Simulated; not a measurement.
Relaxed NaNbO$_{3}$ (cubic perovskite):

```xyz
5
Lattice="3.9484 0.0000 0.0000 0.0000 3.9484 0.0000 0.0000 0.0000 3.9484" Properties=species:S:1:pos:R:3 pbc="T T T"
Na     0.0000     0.0000     0.0000
Nb     1.9742     1.9742     1.9742
O      1.9742     1.9742     0.0000
O      0.0000     1.9742     1.9742
O      1.9742     0.0000     1.9742
```

All values below come from r2SCAN (plane waves to 500 eV, PAW, scalar-relativistic). k mesh 7×7×7 (Γ-centred), Fermi-Dirac smearing 0.05 eV. NaNbO3 is run without spin polarisation. NaNbO3 was relaxed with its symmetry unable to fall. This is a high-temperature form of NaNbO3.

One atom of the cell was then moved (with its periodic images), all else fixed, and the forces (eV/Å) came out as:

```json
[
 {"atom": "Na1", "Fx": "-0.096", "Fy": "0.084", "Fz": "0.000"},
 {"atom": "Nb2", "Fx": "-0.262", "Fy": "0.543", "Fz": "0.000"},
 {"atom": "O3", "Fx": "-0.184", "Fy": "0.916", "Fz": "0.000"},
 {"atom": "O4", "Fx": "0.991", "Fy": "0.945", "Fz": "0.000"},
 {"atom": "O5", "Fx": "-0.450", "Fy": "-2.488", "Fz": "0.000"}
]
```

**Question.** Which atom was moved, and by which vector (Å)?

**Answer.** O5, by (0.17, 0.17, 0.00), 0.23 Å in all.

(For displaced atoms, the force is minus the slope of the energy, and its curvature is a force constant, which sets phonon frequencies.)
